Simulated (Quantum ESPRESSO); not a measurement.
**Kohn-Sham bands of SiO$_{2}$ (Fd-3m)**

```
SiO2
1.0
    0.00000     3.69936     3.69936
    3.69936     0.00000     3.69936
    3.69936     3.69936     0.00000
Si O
2 4
Direct
  0.75000   0.75000   0.75000
  0.50000   0.50000   0.50000
  0.62500   0.62500   0.12500
  0.62500   0.12500   0.62500
  0.62500   0.62500   0.62500
  0.12500   0.62500   0.62500
```

Structure: Materials Project mp-8352, symmetrised, not relaxed again. COD (Crystallography Open Database) has the formula in 34 space groups, this one among them (matched by group alone). Level: PBEsol, no spin polarisation, no spin-orbit coupling; pw.x of Quantum ESPRESSO at 68 Ry with PseudoDojo potentials, 6×6×6 k-points, Wannier90. Density: 8×8×8 mesh, cold smearing 0.01 Ry.

Energies are relative to the valence-band maximum; weights are on the orthonormalised atomic waves of the pseudopotential files, averaged over the group. 32 electrons a cell are treated as valence.

```json
[
 {"bands": "1–4", "from (eV)": "-19.33", "to (eV)": "-17.26", "filling": "filled", "weight on atomic waves": "(withheld)"},
 {"bands": "5–8", "from (eV)": "-10.16", "to (eV)": "-5.50", "filling": "filled", "weight on atomic waves": "(withheld)"},
 {"bands": "9–16", "from (eV)": "-3.12", "to (eV)": "0.00", "filling": "filled", "weight on atomic waves": "(withheld)"}
]
```

Task: Which atomic shells make up each group?

Result: 
- 1–4, weight on atomic waves: O 2s 75 %, Si 3p 16 %, Si 3s 8 %
- 5–8, weight on atomic waves: O 2p 76 %, Si 3p 14 %, Si 3s 7 %
- 9–16, weight on atomic waves: O 2p 93 %, Si 3p 4 %

The Kohn-Sham gap over both meshes and the path is 5.55 eV.
